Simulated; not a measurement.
A run. Input:

Input:
```yaml
crystal:
  lattice:
    - [5.7017264095, -5.7018810555, 0.0]
    - [5.7017264095, 5.7018810555, 0.0]
    - [0.0, 0.0, 15.6433648762]
  atoms:
    - { symbol: La, position: [0.5209869718, 0.375169535, 0.6240938439] }
    - { symbol: La, position: [0.4790130282, 0.624830465, 0.1240938439] }
    - { symbol: La, position: [0.624830465, 0.4790130282, 0.8759061561] }
    - { symbol: La, position: [0.375169535, 0.5209869718, 0.3759061561] }
    - { symbol: La, position: [0.9790548818, 0.8751920834, 0.625908803] }
    - { symbol: La, position: [0.0209451182, 0.1248079166, 0.125908803] }
    - { symbol: La, position: [0.1248079166, 0.0209451182, 0.874091197] }
    - { symbol: La, position: [0.8751920834, 0.9790548818, 0.374091197] }
    - { symbol: La, position: [0.3814565262, 0.9897529138, 0.3039715106] }
    - { symbol: La, position: [0.6185434738, 0.0102470862, 0.8039715106] }
    - { symbol: La, position: [0.0102470862, 0.6185434738, 0.1960284894] }
    - { symbol: La, position: [0.9897529138, 0.3814565262, 0.6960284894] }
    - { symbol: La, position: [0.4897033045, 0.1185247063, 0.0539734352] }
    - { symbol: La, position: [0.5102966955, 0.8814752937, 0.5539734352] }
    - { symbol: La, position: [0.8814752937, 0.5102966955, 0.4460265648] }
    - { symbol: La, position: [0.1185247063, 0.4897033045, 0.9460265648] }
    - { symbol: La, position: [0.3072847167, 0.6927152833, 0.75] }
    - { symbol: La, position: [0.6927152833, 0.3072847167, 0.25] }
    - { symbol: La, position: [0.8072469629, 0.8072469629, 0.0] }
    - { symbol: La, position: [0.1927530371, 0.1927530371, 0.5] }
    - { symbol: Si, position: [0.2882353406, 0.0809750905, 0.6911465505] }
    - { symbol: Si, position: [0.7117646594, 0.9190249095, 0.1911465505] }
    - { symbol: Si, position: [0.9190249095, 0.7117646594, 0.8088534495] }
    - { symbol: Si, position: [0.0809750905, 0.2882353406, 0.3088534495] }
    - { symbol: Si, position: [0.5809946333, 0.211801792, 0.4411373675] }
    - { symbol: Si, position: [0.4190053667, 0.788198208, 0.9411373675] }
    - { symbol: Si, position: [0.788198208, 0.4190053667, 0.0588626325] }
    - { symbol: Si, position: [0.211801792, 0.5809946333, 0.5588626325] }
    - { symbol: Si, position: [0.1947951537, 0.8280051527, 0.0451542929] }
    - { symbol: Si, position: [0.8052048463, 0.1719948473, 0.5451542929] }
    - { symbol: Si, position: [0.1719948473, 0.8052048463, 0.4548457071] }
    - { symbol: Si, position: [0.8280051527, 0.1947951537, 0.9548457071] }
    - { symbol: Si, position: [0.328071588, 0.3051375599, 0.7951876724] }
    - { symbol: Si, position: [0.671928412, 0.6948624401, 0.2951876724] }
    - { symbol: Si, position: [0.6948624401, 0.671928412, 0.7048123276] }
    - { symbol: Si, position: [0.3051375599, 0.328071588, 0.2048123276] }
kpoints:
  mp_grid: { grid: [5, 5, 3] }
hamiltonian:
  xc: r2scan
  pseudopotentials: { kind: paw }
scf:
  occupations: { method: gaussian, width: 0.05 }
relax:
  f_tol: 0.01
  max_steps: 60
  cell: { stress_tol: 0.008 }
output: { eigenvalues: true }
```

Output (shortened):

```
Pseudopotential: La, paw, valence charge 11
Pseudopotential: Si, paw, valence charge 4
Functional definition: r2SCAN
Crystal: 36 atoms, lattice volume = 1017.149 Å³
Basis set: ecut = 500 eV, 25841 PW (Γ), exchange–correlation on 240×240×480 points (64 copies of the dense FFT grid, shifted against one another)
Bands: 178, of which v1, the nominal top of the filled ones, is band 142 counted from 1 (141 counted from 0)
Symmetry: 4 space group operations
Space group: C2221 (ITA 20), of the structure as read, at distance tolerance 1.0e-4 Å
k-points: 18 of 75 (time reversal used)
SCF 1 converged in 10 iterations: F = -135546.042452 eV  dr2 = 3.42e-8
relax step   1: F+E_penalty+E_count = -135546.04245195 eV  Δ(F+E_penalty+E_count) = +0.000e0 eV  max|allowed force component| = 7.983e-3 eV/Å  Δτ_max = 0.0000 Å  P = -0.015 GPa  Ω = 1017.149 Å³  (10 SCF iters, dr2 threshold 1.00e-7 eV, accepted)
Crystal: 36 atoms, lattice volume = 1016.322 Å³
Basis set: ecut = 500 eV, 25777 PW (Γ), exchange–correlation on 240×240×480 points (64 copies of the dense FFT grid, shifted against one another)
SCF 2 converged in 8 iterations: F = -135546.042460 eV  dr2 = 4.30e-9
relax step   2: F+E_penalty+E_count = -135546.04246022 eV  Δ(F+E_penalty+E_count) = -8.270e-6 eV  max|allowed force component| = 1.220e-2 eV/Å  Δτ_max = 0.0069 Å  P = +0.017 GPa  Ω = 1016.322 Å³  energy of the carried Pulay correction = +1.287e-4 eV  (8 SCF …
Crystal: 36 atoms, lattice volume = 1016.756 Å³
Basis set: ecut = 500 eV, 25785 PW (Γ), exchange–correlation on 240×240×480 points (64 copies of the dense FFT grid, shifted against one another)
SCF 3 converged in 11 iterations: F = -135546.042907 eV  dr2 = 2.19e-12
relax step   3: F+E_penalty+E_count = -135546.04290683 eV  Δ(F+E_penalty+E_count) = -4.549e-4 eV  max|allowed force component| = 2.322e-3 eV/Å  Δτ_max = 0.0030 Å  P = +0.001 GPa  Ω = 1016.756 Å³  energy of the carried Pulay correction = +6.148e-5 eV  (11 SCF iters, accepted)
Crystal: 36 atoms, lattice volume = 1016.756 Å³
SCF 4 converged in 5 iterations: F = -135546.042819 eV  dr2 = 4.40e-12
relax step   4: F+E_penalty+E_count = -135546.04281859 eV  Δ(F+E_penalty+E_count) = +8.824e-5 eV  max|allowed force component| = 2.321e-3 eV/Å  Δτ_max = 0.0000 Å  P = +0.001 GPa  Ω = 1016.756 Å³  stress off target by 3.85e-3 GPa  SCF on the basis re-selected …
SCF converged after 5 iterations
Stability not checked: this state was not tested for a lower state beside it, because too few of the mixer's solves of this state at the end of the SCF gave a …
Free energy (F): -135546.042819 eV
Harris-Foulkes:  -135546.042819 eV  (|F-HF|=0.00e0)
Internal energy: -135546.002101 eV  (E = F + TS)
E sigma→0 (E₀):  -135546.022460 eV
Entropy (-TS):   -0.040717 eV (-1.131 meV/atom)
Fermi energy:    10.204355 eV
--- Per-component energies (eV) ---
  E_band       = -912.362811
  E_kinetic    = 4475.913104
  E_local      = -7283.779140  (includes V_loc(G=0)·N_el)
  E_nonlocal   = 2269.155334
  E_hartree    = 2360.292348
  E_xc         = -3466.732891
  E_vxc        = -3997.920983  (∫ρ·V_xc dr)
  E_paw        = -117057.398221  (= ΣΔE_a)
  E_vpaw       = -1287.839727  (= ΣTr[D̂ρ^β])
  E_aug_tail   = 0.000077  (compensation charges beyond the density's cutoff)
  E_vtau       = 191.523820  (kinetic-family band-sum trace: ∫τ·v_τ [+ j·A + Jᵃ·Aᵃ] dr)
  E_ewald      = -16843.600033
  E_core_change = 0.147320  (= ΣΔE_core)
  E_smearing   = -0.040717  (= −TS)
  E_closure    = 0.000000  (closes the sum)
  Σ components = -135546.042819   (vs F -135546.042819, Δ=0.00e0)
--- Forces (eV/Å), atoms counted from 1 ---
  atom   1  La    -0.00117628    -0.00093178    -0.00077721
  atom   2  La     0.00117628     0.00093178    -0.00077721
  atom   3  La     0.00117628    -0.00093178     0.00077721
  atom   4  La    -0.00117628     0.00093178     0.00077721
  atom   5  La    -0.00091449    -0.00133298     0.00075536
  atom   6  La     0.00091449     0.00133298     0.00075536
  atom   7  La     0.00091449    -0.00133298    -0.00075536
  atom   8  La    -0.00091449     0.00133298    -0.00075536
  atom   9  La    -0.00119116     0.00038746     0.00067232
  atom  10  La     0.00119116    -0.00038746     0.00067232
  atom  11  La     0.00119116     0.00038746    -0.00067232
  atom  12  La    -0.00119116    -0.00038746    -0.00067232
  atom  13  La     0.00017609     0.00127960     0.00082680
  atom  14  La    -0.00017609    -0.00127960     0.00082680
  atom  15  La    -0.00017609     0.00127960    -0.00082680
  atom  16  La     0.00017609    -0.00127960    -0.00082680
  atom  17  La     0.00000000     0.00030311     0.00000000
  atom  18  La     0.00000000    -0.00030311     0.00000000
  atom  19  La    -0.00020216     0.00000000     0.00000000
  atom  20  La     0.00020216     0.00000000     0.00000000
  atom  21  Si    -0.00015812     0.00058440     0.00124726
  atom  22  Si     0.00015812    -0.00058440     0.00124726
  atom  23  Si     0.00015812     0.00058440    -0.00124726
  atom  24  Si    -0.00015812    -0.00058440    -0.00124726
  atom  25  Si     0.00058630     0.00011373     0.00127850
  atom  26  Si    -0.00058630    -0.00011373     0.00127850
  atom  27  Si    -0.00058630     0.00011373    -0.00127850
  atom  28  Si     0.00058630    -0.00011373    -0.00127850
  atom  29  Si    -0.00185401    -0.00147047     0.00232077
  atom  30  Si     0.00185401     0.00147047     0.00232077
  atom  31  Si     0.00185401    -0.00147047    -0.00232077
  atom  32  Si    -0.00185401     0.00147047    -0.00232077
  atom  33  Si    -0.00144401     0.00229732     0.00207000
  atom  34  Si     0.00144401    -0.00229732     0.00207000
  atom  35  Si     0.00144401     0.00229732    -0.00207000
  atom  36  Si    -0.00144401    -0.00229732    -0.00207000
  max |Σ_I F_I| component: 2.60e-18 eV/Å
--- Stress (GPa, compression-positive) ---
        0.003455       0.000000       0.000000
        0.000000       0.003515       0.000000
        0.000000       0.000000      -0.003851
  P = ⅓ Tr σ = 0.0010 GPa (0.010 kbar)
--- Band table (eV; the first three rows and the last of 18) ---
  k-point 0: bands = ["-23.8794", "-23.8633", "-23.8617", "-23.8617", "-23.8531", "-23.8530", "-23.8448", "-23.8419", "-23.5903", "-23.5823", "-23.5822", "-23.5733", "-23.4304", "-23.4201", "-23.4200", "-23.4087", "-23.4084", "-23.4039", "-23.4039", …
  k-point 1: bands = ["-23.8770", "-23.8705", "-23.8619", "-23.8582", "-23.8530", "-23.8478", "-23.8469", "-23.8436", "-23.5893", "-23.5864", "-23.5779", "-23.5745", "-23.4290", "-23.4253", "-23.4145", "-23.4102", "-23.4080", "-23.4061", "-23.4021", …
  k-point 2: bands = ["-23.8776", "-23.8647", "-23.8607", "-23.8606", "-23.8538", "-23.8537", "-23.8445", "-23.8421", "-23.5905", "-23.5840", "-23.5816", "-23.5744", "-23.4290", "-23.4208", "-23.4184", "-23.4087", "-23.4085", "-23.4054", "-23.4035", …
  k-point 17: bands = ["-23.8689", "-23.8675", "-23.8643", "-23.8632", "-23.8495", "-23.8490", "-23.8449", "-23.8446", "-23.5879", "-23.5868", "-23.5836", "-23.5825", "-23.4212", "-23.4202", "-23.4158", "-23.4146", "-23.4067", "-23.4063", "-23.4036", …
--- Relaxed structure (3 steps of the walk, 2 accepted, 1 SCFs on fresh bases) ---
  F+E_penalty+E_count = -135546.04281859 eV   max|allowed force component| = 2.321e-3 eV/Å   (the final SCF, on the basis selected at the relaxed cell)
  cell:  # Å, volume = 1016.7563 Å³
    - [5.702934756649089, -5.702875371172465, 0.0]
    - [5.702934756649089, 5.702875371172465, 0.0]
    - [0.0, 0.0, 15.631282448811561]
  atoms:
    - { symbol: La, position: [0.5208895050559272, 0.3754197124074491, 0.6239615640692403] }
    - { symbol: La, position: [0.479110494944073, 0.624580287592551, 0.12396156406924053] }
    - { symbol: La, position: [0.624580287592551, 0.479110494944073, 0.8760384359307593] }
    - { symbol: La, position: [0.3754197124074491, 0.5208895050559272, 0.3760384359307593] }
    - { symbol: La, position: [0.979116901984032, 0.8754387597447388, 0.626040861481482] }
    - { symbol: La, position: [0.020883098015968042, 0.12456124025526127, 0.12604086148148208] }
    - { symbol: La, position: [0.12456124025526127, 0.020883098015968042, 0.8739591385185177] }
    - { symbol: La, position: [0.8754387597447388, 0.979116901984032, 0.3739591385185178] }
    - { symbol: La, position: [0.3812405826050291, 0.9896564401195891, 0.30396538113291316] }
    - { symbol: La, position: [0.6187594173949711, 0.01034355988041108, 0.8039653811329129] }
    - { symbol: La, position: [0.01034355988041108, 0.6187594173949711, 0.19603461886708676] }
    - { symbol: La, position: [0.9896564401195891, 0.3812405826050291, 0.6960346188670866] }
    - { symbol: La, position: [0.48964182282714525, 0.11875878565747516, 0.0539604918452637] }
    - { symbol: La, position: [0.5103581771728548, 0.8812412143425249, 0.5539604918452635] }
    - { symbol: La, position: [0.8812412143425249, 0.5103581771728548, 0.4460395081547362] }
    - { symbol: La, position: [0.11875878565747516, 0.48964182282714525, 0.946039508154736] }
    - { symbol: La, position: [0.3073240158017112, 0.6926759841982888, 0.7499999999999999] }
    - { symbol: La, position: [0.6926759841982888, 0.3073240158017112, 0.24999999999999994] }
    - { symbol: La, position: [0.8073017295757514, 0.8073017295757514, 0.0] }
    - { symbol: La, position: [0.1926982704242487, 0.1926982704242487, 0.4999999999999999] }
    - { symbol: Si, position: [0.2883560192585588, 0.08101852286476491, 0.6911319401911176] }
    - { symbol: Si, position: [0.7116439807414411, 0.9189814771352353, 0.19113194019111762] }
    - { symbol: Si, position: [0.9189814771352353, 0.7116439807414411, 0.8088680598088822] }
    - { symbol: Si, position: [0.08101852286476491, 0.2883560192585588, 0.3088680598088822] }
    - { symbol: Si, position: [0.5810272826337868, 0.21165331314440924, 0.4411292047801629] }
    - { symbol: Si, position: [0.4189727173662133, 0.7883466868555908, 0.9411292047801628] }
    - { symbol: Si, position: [0.7883466868555908, 0.4189727173662133, 0.05887079521983701] }
    - { symbol: Si, position: [0.21165331314440924, 0.5810272826337868, 0.558870795219837] }
    - { symbol: Si, position: [0.19476056741102105, 0.8279900510971763, 0.04518937062034529] }
    - { symbol: Si, position: [0.8052394325889791, 0.17200994890282378, 0.5451893706203452] }
    - { symbol: Si, position: [0.17200994890282378, 0.8052394325889791, 0.45481062937965455] }
    - { symbol: Si, position: [0.8279900510971763, 0.19476056741102105, 0.9548106293796546] }
    - { symbol: Si, position: [0.3280127533341187, 0.3052117447062822, 0.7952012438356415] }
    - { symbol: Si, position: [0.6719872466658815, 0.694788255293718, 0.29520124383564156] }
    - { symbol: Si, position: [0.694788255293718, 0.6719872466658815, 0.704798756164358] }
    - { symbol: Si, position: [0.3052117447062822, 0.3280127533341187, 0.20479875616435828] }
```

Cost: about 40 core-minutes (a rough figure) on shared cores.

Space group P4_12_12 only within a loose tolerance: the starting cell is very slightly orthorhombic, so the run found C222_1 and used its 4 operations. The first step of the workflow began from a Materials Project structure, measured or hypothetical; the Crystallography Open Database files this formula in space group No. 92, but the cells were not matched. Its standing as an ambient phase is unchecked. The r²SCAN relaxation kept the symmetry of its start; its stability against distortions is not shown here. Scalar-relativistic: spin–orbit coupling is off unless named, which matters more the heavier the elements.

Potentials: the later of the program's two PAW sets.

The program is a plane-wave DFT code.
